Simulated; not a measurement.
Ga (α-Ga), relaxed and computed with several functionals (plane waves, PAW). Much of their spread follows the volume that each gives.

```
functional  V (Å³/atom)  B₀ by P(V) fit (GPa)
----------  -----------  --------------------
r²SCAN            19.23                     ?
PBE               20.32                  48.1
LDA               18.37                  65.9
PBEsol            19.08                  59.8
```

Q: Fit a straight line to ln B₀ against ln V and predict the withheld value.

A: Least squares on the 3 shown rows: ln B₀ = -3.15 × ln V + (13.365), with a scatter of 1.0 %. For r²SCAN this gives 57.5. The run itself gave 62.3, a miss of 7.7 % of that, well beyond the scatter: the line misses something about this case.

All cells were relaxed under the symmetry of their starts (and spin orders); stability against distortions was not tested throughout. Spin–orbit coupling is left out wherever it is not named.

Potentials: the earlier of the program's two PAW sets. The files were generated under PBE; for other functionals the program regenerates the frozen cores, and for LDA and PBEsol the local potential too.

The program is a plane-wave DFT code.
